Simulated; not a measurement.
A run. Input:

Input:
```yaml
crystal:
  lattice:
    - [0.0, 2.8526905973, 2.8526905973]
    - [2.8526905973, 0.0, 2.8526905973]
    - [2.8526905973, 2.8526905973, 0.0]
  atoms:
    - { symbol: Li, position: [0.75, 0.75, 0.75] }
    - { symbol: Li, position: [0.25, 0.25, 0.25] }
    - { symbol: S, position: [0.0, 0.0, 0.0] }
kpoints:
  mp_grid: { grid: [8, 8, 8] }
basis: { xc_grid: 2 }
hamiltonian:
  xc: pbe
  pseudopotentials: { kind: paw }
scf:
  occupations: { method: gaussian, width: 0.01 }
relax:
  f_tol: 0.01
  max_steps: 60
  cell: { stress_tol: 0.015 }
output: { eigenvalues: true }
```

Output (shortened):

```
Pseudopotential: Li, paw, valence charge 3
Pseudopotential: S, paw, valence charge 6
Functional definition: PBE
Crystal: 3 atoms, lattice volume = 46.430 Å³
Basis set: ecut = 420 eV, 893 PW (Γ), exchange–correlation on 54×54×54 points (8 copies of the dense FFT grid, shifted against one another)
Bands: 10, of which v1, the nominal top of the filled ones, is band 6 counted from 1 (5 counted from 0)
Symmetry: 48 space group operations
Space group: Fm-3m (ITA 225), of the structure as read, at distance tolerance 3.6e-5 Å
k-points: 29 of 512
SCF iter   1: F=—  HF=-1315.506681 eV  |F-HF|=—  |Δ(HF+E_count)|=         —  Δρ=3.57e-4  dr2=6.59e-5  ethr=1.77e-3  ⟨swp⟩=5.1  Hψ=1819  notcnv=0
preconditioner: auto → none
SCF iter   2: F=—  HF=-1315.506279 eV  |F-HF|=—  |Δ(HF+E_count)|=   4.02e-4  Δρ=3.55e-4  dr2=9.58e-5  ethr=5.49e-7  ⟨swp⟩=2.5  Hψ=804  notcnv=0
SCF iter   3: F=—  HF=-1315.506265 eV  |F-HF|=—  |Δ(HF+E_count)|=   1.32e-5  Δρ=1.67e-4  dr2=1.87e-5  ethr=5.49e-7  ⟨swp⟩=2.2  Hψ=376  notcnv=0
SCF iter   4: F=—  HF=-1315.506281 eV  |F-HF|=—  |Δ(HF+E_count)|=   1.53e-5  Δρ=6.95e-5  dr2=3.68e-6  ethr=1.56e-7  ⟨swp⟩=2.0  Hψ=414  notcnv=0
SCF iter   5: F=—  HF=-1315.506280 eV  |F-HF|=—  |Δ(HF+E_count)|=   9.45e-7  Δρ=3.08e-5  dr2=7.24e-7  ethr=3.07e-8  ⟨swp⟩=2.0  Hψ=382  notcnv=0
SCF iter   6: F=-1315.506279 eV  HF=-1315.506279 eV  |F-HF|=6.45e-8  |Δ(HF+E_count)|=   2.09e-7  Δρ=1.06e-5  dr2=8.55e-8  ethr=8.33e-10  ⟨swp⟩=2.2  Hψ=1000  notcnv=0
SCF 1 converged in 6 iterations: F = -1315.506279 eV  dr2 = 8.55e-8
relax step   1: F+E_penalty+E_count = -1315.50627941 eV  Δ(F+E_penalty+E_count) = +0.000e0 eV  max|allowed force component| = 1.388e-17 eV/Å  Δτ_max = 0.0000 Å  P = +0.007 GPa  Ω = 46.430 Å³  (6 SCF iters, dr2 threshold 1.00e-7 eV, accepted)
Crystal: 3 atoms, lattice volume = 46.430 Å³
iter 1 solved again at ethr=6.60e-7 eV; its pass at ethr=3.10e-3 eV (dr2=7.92e-5 eV) is discarded
SCF iter   1: F=—  HF=-1315.506426 eV  |F-HF|=—  |Δ(HF+E_count)|=         —  Δρ=9.91e-6  dr2=7.56e-8  ethr=6.60e-7  ⟨swp⟩=2.1  Hψ=2546  notcnv=0
preconditioner: auto → none
SCF iter   2: F=—  HF=-1315.506279 eV  |F-HF|=—  |Δ(HF+E_count)|=   1.47e-4  Δρ=1.68e-6  dr2=7.18e-10  ethr=6.30e-10  ⟨swp⟩=2.1  Hψ=468  notcnv=0
SCF iter   3: F=—  HF=-1315.506279 eV  |F-HF|=—  |Δ(HF+E_count)|=  7.89e-10  Δρ=9.28e-7  dr2=1.76e-10  ethr=5.98e-12  ⟨swp⟩=2.3  Hψ=411  notcnv=0
SCF iter   4: F=—  HF=-1315.506279 eV  |F-HF|=—  |Δ(HF+E_count)|=  3.83e-10  Δρ=8.79e-8  dr2=2.72e-12  ethr=1.47e-12  ⟨swp⟩=2.0  Hψ=464  notcnv=0
SCF iter   5: F=-1315.506279 eV  HF=-1315.506279 eV  |F-HF|=0.00e0  |Δ(HF+E_count)|=  1.36e-12  Δρ=1.42e-8  dr2=3.63e-14  ethr=1.00e-12  ⟨swp⟩=4.2  Hψ=895  notcnv=0
SCF 2 converged in 5 iterations: F = -1315.506279 eV  dr2 = 3.63e-14
relax step   2: F+E_penalty+E_count = -1315.50627944 eV  Δ(F+E_penalty+E_count) = -3.588e-8 eV  max|allowed force component| = 1.850e-17 eV/Å  Δτ_max = 0.0000 Å  P = +0.007 GPa  Ω = 46.430 Å³  stress off target by 7.03e-3 GPa  SCF on the basis re-selected at …
basis re-selected at this cell: Δ(F+E_penalty+E_count) = -3.588e-8 eV, ΔP = +0.000 GPa vs the last step
the relaxation is at rest under the 48 symmetry operations that the run kept from its start: a minimum is not shown …
SCF converged after 5 iterations
Stability not checked: this state was not tested for a lower state beside it, because too few of the mixer's solves of this state at the end of the SCF gave a …
Free energy (F): -1315.506279 eV
Harris-Foulkes:  -1315.506279 eV  (|F-HF|=0.00e0)
Internal energy: -1315.506279 eV  (E = F + TS)
E sigma→0 (E₀):  -1315.506279 eV
Fermi energy:    4.009196 eV
--- Per-component energies (eV) ---
  E_band       = -178.161202
  E_kinetic    = 152.612244
  E_local      = -369.630258  (includes V_loc(G=0)·N_el)
  E_nonlocal   = -38.085849
  E_hartree    = 112.319912
  E_xc         = -120.179441
  E_vxc        = -117.197048  (∫ρ·V_xc dr)
  E_paw        = -642.493251  (= ΣΔE_a)
  E_vpaw       = -30.500165  (= ΣTr[D̂ρ^β])
  E_aug_tail   = 0.000050  (compensation charges beyond the density's cutoff)
  E_ewald      = -410.049686
  E_smearing   =  0.000000  (= −TS)
  E_closure    = 0.000000  (closes the sum)
  Σ components = -1315.506279   (vs F -1315.506279, Δ=0.00e0)
  [band-id]    e_kinetic+e_local+e_nonlocal+2·e_hartree+e_vxc+e_vpaw+e_augmentation_tail = -178.161202   (vs E_band -178.161202, Δ=-4.82e-7)
--- Forces (eV/Å), atoms counted from 1 ---
  atom   1  Li     0.00000000     0.00000000     0.00000000
  atom   2  Li     0.00000000     0.00000000     0.00000000
  atom   3  S      0.00000000     0.00000000     0.00000000
  max |Σ_I F_I| component: 2.78e-17 eV/Å
--- Stress (GPa, compression-positive) ---
        0.007029       0.000000       0.000000
        0.000000       0.007029       0.000000
        0.000000       0.000000       0.007029
  P = ⅓ Tr σ = 0.0070 GPa (0.070 kbar)
--- Band table (eV; the first three rows and the last of 29) ---
  k-point 0: bands = ["-41.8536", "-41.8116", "-8.7015", "2.3125", "2.3125", "2.3125", "6.5586", "8.5297", "8.5297", "8.5297"]
  k-point 1: bands = ["-41.8518", "-41.8131", "-8.6453", "1.7191", "2.2253", "2.2253", "6.9910", "8.7632", "8.7632", "8.8741"]
  k-point 2: bands = ["-41.8470", "-41.8173", "-8.5010", "0.6338", "2.0364", "2.0364", "7.6612", "9.0866", "9.0866", "9.7067"]
  k-point 28: bands = ["-41.8315", "-41.8315", "-8.1357", "0.4950", "0.4950", "0.5678", "7.7816", "9.5865", "11.1538", "11.1538"]
--- Relaxed structure (1 steps of the walk, 1 accepted, 1 SCFs on fresh bases) ---
  F+E_penalty+E_count = -1315.50627944 eV   max|allowed force component| = 1.850e-17 eV/Å   (the final SCF, on the basis selected at the relaxed cell)
  cell:  # Å, volume = 46.4295 Å³
    - [0.0, 2.8526905973, 2.8526905973]
    - [2.8526905973, 0.0, 2.8526905973]
    - [2.8526905973, 2.8526905973, 0.0]
  atoms:
    - { symbol: Li, position: [0.7499999999999999, 0.7499999999999999, 0.7499999999999999] }
    - { symbol: Li, position: [0.25, 0.25, 0.25] }
    - { symbol: S, position: [0.0, 0.0, 0.0] }
```

Cost: around 2.9 core-seconds (rough) on shared cores.

The cell was relaxed with PBE under the symmetry of its start.

Potentials: the later of the program's two PAW sets.

The program is a plane-wave DFT code.
